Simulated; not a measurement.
Computed with an electronic-structure code (plane waves, PAW, 600 eV cutoff): PBEsol, scalar-relativistic, no spin polarisation, Γ-centred 6×6×6 mesh, 0.05 eV Gaussian smearing. The datasets are the program's generated set soft_2.

A compound XBr has these computed properties.

```json
{
 "Space group": "F-43m (No. 216)",
 "Conventional cell": "a = 8.170 Å, b = 8.170 Å, c = 8.170 Å, α = 90.00°, β = 90.00°, γ = 90.00°",
 "Volume": "68.17 Å³/atom",
 "Band gap": "3.74 eV",
 "Smallest direct gap": "4.03 eV",
 "Formation energy from the elements (0 K, uncorrected)": "-1.63 eV/atom",
 "Bulk modulus (Birch–Murnaghan)": "7.8 GPa",
 "Pressure derivative B0′": "5.0",
 "Shear modulus (Hill)": "0.7 GPa",
 "Young's modulus": "2.2 GPa",
 "Poisson's ratio": "0.45",
 "Elastically stable": "barely (least eigenvalue 0.6 GPa), so the shear moduli are uncertain"
}
```

Sites: X on 4a, Br on 4d.

Question: Which element is X?
A. Ac
B. Ra
C. Fr
D. At

Answer: C. X is Fr, so the compound is FrBr.

The start was a prototype's sites filled with these elements, not a measured cell.

Kohn–Sham gaps of semilocal functionals lie under measured ones, often by a third or more. Scalar-relativistic only: spin–orbit splittings of the heavy atoms' levels are missing. The program warned that the potential is rough where the density is thin (voids or gaps), so long spacings are poorly fixed.

Wall time of the runs with 2 atoms in the input, where recorded: PBEsol single point (5 runs), 3.2 to 18 s each; PBEsol elastic-constant run, 66 s. They ran on 4 threads (processor not recorded). Launch command: `dft run input.yaml --threads 4 --pin off --max-ram 4096MiB --backend cpu --events-out ev --progress --plain --runs-dir out`. The times give a sense of scale, and aren't a controlled comparison. The program was a development build.
